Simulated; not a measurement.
An input:

Input:
```yaml
crystal:
  lattice:
    - [0.0, 2.1166877351, 3.3586736903]
    - [1.2228197461, 0.0, 3.3586736903]
    - [1.2228197461, 2.1166877351, 0.0]
  atoms:
    - { symbol: C, position: [0.666699708, 0.333300292, 0.666699708] }
    - { symbol: C, position: [0.333300292, 0.666699708, 0.333300292] }
kpoints:
  mp_grid: { grid: [20, 20, 20] }
basis: { xc_grid: 2 }
hamiltonian:
  xc: lda
  pseudopotentials: { kind: paw }
scf:
  occupations: { method: gaussian, width: 0.05 }
relax:
  f_tol: 0.01
  max_steps: 60
  cell: { stress_tol: 0.03 }
output: { eigenvalues: true }
```

### Question
How many symmetry operations and irreducible k-points will the run report?

### Answer
8 operations, 1166 of 8000 k-points.

### Question
With a cutoff of 420 eV, how many plane waves at Γ?

### Answer
329.

It took roughly 90 core-seconds on shared server cores.

Space group Fmmm. The first step of the workflow began from a Materials Project structure, measured or hypothetical; the Crystallography Open Database files this formula in space group No. 69, but the cells were not matched. It is not the phase usual at ambient conditions (space group No. 194, 227). Symmetry was held in the LDA relaxation; whether a distortion lowers the energy is not shown. A crystal of weakly bound layers computed without a dispersion correction: the cell and the soft elastic constants depend strongly on that.

Potentials: the later of the program's two PAW sets.

The program is a plane-wave DFT code.
